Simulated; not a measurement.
# FeS2 (marcasite type, space group Pnnm), map of one atom of the cell

Starting cell, FeS2 (marcasite type, space group Pnnm):

```
CELL_PARAMETERS angstrom
      4.36732     0.00000     0.00000
      0.00000     5.33312     0.00000
      0.00000     0.00000     3.34446
ATOMIC_POSITIONS crystal
  Fe 0.00000 0.00000 0.00000
  Fe 0.50000 0.50000 0.50000
  S  0.20715 0.37442 0.00000
  S  0.70715 0.12558 0.50000
  S  0.29285 0.87442 0.50000
  S  0.79285 0.62558 0.00000
```

In this cell atom 4 (S, nearest neighbour Fe at 2.192 Å; its periodic images, 3.3 Å or more away, move with it) is moved by u·(0.707, 0.707, 0.000) + v·(0.000, 0.000, 1.000); the rest is frozen.

Level of theory: PBEsol (plane waves to 420 eV, PAW, scalar-relativistic). k mesh 6×5×8 (Γ-centred), Fermi-Dirac smearing 0.05 eV. The energy includes the smearing's −TS. Points where atoms come too close for the PAW data are left out (x in tables, blank in figures). As the smearing reaches across the gap at some points, energies and forces of such displacements shift with the k mesh and the smearing. Fu and Fv are the components of the force on the atom. FeS2 is run without spin polarisation. FeS2 was relaxed with its symmetry unable to fall. Relaxed FeS2 has the space group of a phase filed in the COD or a table of measured cells, and wasn't matched to it further. The zero of ΔE is the undisplaced structure. Axes are in Å.

ΔE (eV/cell), with u across and v down:

```csv
v \ u,-0.720,-0.360,0.000,0.360,0.720
-0.720,4.977,2.659,x,x,x
-0.360,6.293,1.548,0.840,1.650,3.082
0.000,x,1.082,0.000,0.700,2.298
0.360,6.293,1.548,0.840,1.650,3.082
0.720,4.977,2.659,x,x,x
```

Fv (eV/Å), with u across and v down:

```tsv
v \ u	-0.720	-0.360	0.000	0.360	0.720
-0.720	-3.03	3.70	x	x	x
-0.360	-3.58	2.42	4.67	5.42	4.61
0.000	x	0.00	0.00	0.00	0.00
0.360	3.58	-2.42	-4.67	-5.42	-4.61
0.720	3.03	-3.70	x	x	x
```

Key numbers:

| Item | Result |
|---|---|
| Lowest place on the grid | u = 0.000 Å, v = 0.000 Å (0 meV/cell) |

(For displaced atoms, the force is minus the slope of the energy, and its curvature is a force constant, which sets phonon frequencies.)
